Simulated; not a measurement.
## 17O NMR of the central transition in CO2

Cell: a Materials Project structure (computed, not necessarily an observed phase), taken as it stands.

```cif
data_CO2
_symmetry_space_group_name_H-M 'P4_12_12'
_symmetry_Int_Tables_number 92
_cell_length_a 5.0693
_cell_length_b 5.0693
_cell_length_c 7.2320
_cell_angle_alpha 90.000
_cell_angle_beta 90.000
_cell_angle_gamma 90.000
loop_
_atom_site_label
_atom_site_type_symbol
_atom_site_symmetry_multiplicity
_atom_site_Wyckoff_symbol
_atom_site_fract_x
_atom_site_fract_y
_atom_site_fract_z
C C 4 a 0.9888 0.0112 0.7500
O O 8 b 0.6750 0.3476 0.4927
```

One atom of each set is listed.

The numbers come from a DFT calculation (PBE, plane waves and PAW, scalar-relativistic, 420 eV cutoff, Γ-centred 5×5×4 k-points, Fermi–Dirac smearing 0.02 eV).

17O has I = 5/2 and Q = -25.58 mb (Pyykkö 2018); at 7.05 T its Larmor frequency is ν₀ = 40.7 MHz. Only the quadrupole interaction is simulated: positions count from each site's isotropic chemical shift, and J coupling is left out, as are shift anisotropy and dipolar coupling, which fast spinning averages.

(1) Simulate the second-order pattern (fast magic-angle spinning, Gaussian broadening 0.2 kHz) of site O (1 C at 1.17 Å).

Results:

(1) The calculation gives C_Q = -4.63 MHz and η = 0.08, so ν_Q = 0.695 MHz and the centre of gravity lies at -77.9 ppm (-3.17 kHz).

offset (kHz), height and a bar:
```
   -8.209          0 
   -7.877          3 #
   -7.545          6 ##
   -7.213          6 ##
   -6.881          6 ##
   -6.549          6 ##
   -6.217          7 ##
   -5.885          7 ##
   -5.553          7 ##
   -5.221         19 ######
   -4.889         78 ########################
   -4.557         65 ###################
   -4.225         49 ###############
   -3.893         44 #############
   -3.561         41 ############
   -3.228         41 ############
   -2.896         41 ############
   -2.564         44 #############
   -2.232         47 ##############
   -1.900         55 #################
   -1.568         76 #######################
   -1.236        100 ##############################
   -0.904         27 ########
   -0.572          0
```

At O V_zz points along its bond to C (within 1°).

The largest force is 0.6 eV/Å, so the atoms aren't at the calculated equilibrium and relaxing them would move these values.

The run behind this (12 atoms in its input) needed 20 s on one thread of Arm Neoverse V1. The command was `dft run input.yaml --threads 1 --pin off --max-ram 2560MiB --backend cpu --events-out ev --progress --plain --runs-dir out`. The host was shared, and the program was a development build.
